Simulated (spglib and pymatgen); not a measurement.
Film: BaTe, Fm-3m (No. 225), a = b = c = 7.0898 Å, α = β = γ = 90.00°.

Substrate: Ge, Fd-3m, origin choice 1 (No. 227), a = b = c = 5.6749 Å, α = β = γ = 90.00°; face (001).

Question: Find a small coincidence cell for low-index faces of BaTe on Ge (001), and its misfit.

Answer: This is not unique; one that fits is lattice matching after Zur and McGill, cells up to 250 Å², about 3 % in length and 1 % in angle, strain as put on the film; geometry alone, chemistry at the interface ignored.

| film face | film meshes | substrate meshes | area (Å²) | side 1 (Å) | side 2 (Å) | angle (°) | strain 1 (%) | strain 2 (%) |
|---|---|---|---|---|---|---|---|---|
| (001) | 5 | 8 | 128.8 | 11.35 | 11.35 | 90.0 | +1.2 | +1.2 |
| (110) | 7 | 15 | 241.5 | 12.04 | 20.46 | 78.7 | -2.0 | -1.0 |
| (111) | none | – | – | – | – | – | – | – |
| (211) | 4 | 15 | 241.5 | 12.04 | 20.06 | 90.0 | -2.0 | +0.1 |

Ge: Coordinates from mp-32 of the Materials Project (computed, not measured).

Structure: Materials Project mp-1000, relaxed with DFT. (spglib and pymatgen; tolerance 0.01 Å.)
